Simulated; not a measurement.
MoSe$_{2}$:
```yaml
crystal:
  lattice:
    - [3.30732, 0.00000, 0.00000]
    - [-1.65366, 2.86422, 0.00000]
    - [0.00000, 0.00000, 13.16509]
  atoms:
    - { symbol: Mo, position: [0.66667, 0.33333, 0.75000] }
    - { symbol: Mo, position: [0.33333, 0.66667, 0.25000] }
    - { symbol: Se, position: [0.33333, 0.66667, 0.87570] }
    - { symbol: Se, position: [0.66667, 0.33333, 0.12430] }
    - { symbol: Se, position: [0.66667, 0.33333, 0.37570] }
    - { symbol: Se, position: [0.33333, 0.66667, 0.62430] }
```

Relaxed with r²SCAN+D4.

Q: Give the Bader charges and basin volumes of the independent atoms, DFT-r²SCAN+D4 with PAW potentials.

A: 

```tsv
atom	Bader charge (e)	Bader volume (Å³)
Mo1	+1.06	13.8
Se3	-0.53	24.3
```

Space group P6_3/mmc. The r²SCAN+D4 relaxation kept the symmetry of its start. No spin polarisation was allowed.

Potentials: the earlier of the program's two PAW sets.
